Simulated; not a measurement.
According to DFT-PBEsol with PAW potentials, MgCN$_{2}$ in the trigonal phase (R-3m; Mg on 3a, C on 3b, N on 6c) relaxes to a = 3.261 Å, c = 14.146 Å. Mg has 6 nearest neighbours from 2.20 Å (octahedral); C has 2 nearest neighbours from 1.23 Å (linear). Against the elements it lies at -0.65 eV/atom, with no fitted shifts.

The Kohn–Sham gap is 3.67 eV (indirect). The valence maximum lies at T and the conduction minimum at L (3 equivalent valleys). HSE06 on the same cell gives 5.02 eV. Electrons at the band edge weigh 0.54, 1.3, 1.8 mₑ (principal values).

An equation-of-state fit gives a bulk modulus of 92.4 GPa. The relaxed-ion elastic constants in GPa are C11 = 147, C12 = 45.1, C13 = 60.1, C14 = -4.2, C33 = 380, C44 = 3.1. Perturbation theory gives ε∞ = 2.71 (xx = yy), 4.84 (zz). Letting the ions move raises it to ε0 = 6.27 (xx = yy), 12.9 (zz). Born charges are Mg +2.40, C +1.31, N -1.86 e. Without the LO–TO term the highest mode at Γ lies at 2116 cm⁻¹.

The workflow started from a Materials Project entry (that database holds measured and hypothetical structures alike); the Crystallography Open Database copy checked does not list it. Whether it is the stable phase at ambient conditions was not checked. Symmetry was held in the PBEsol relaxation; whether a distortion lowers the energy is not shown. The references are the lowest solids computed at this level, not always the standard phases (solids in place of the gases).

Potentials: the later of the program's two PAW sets.
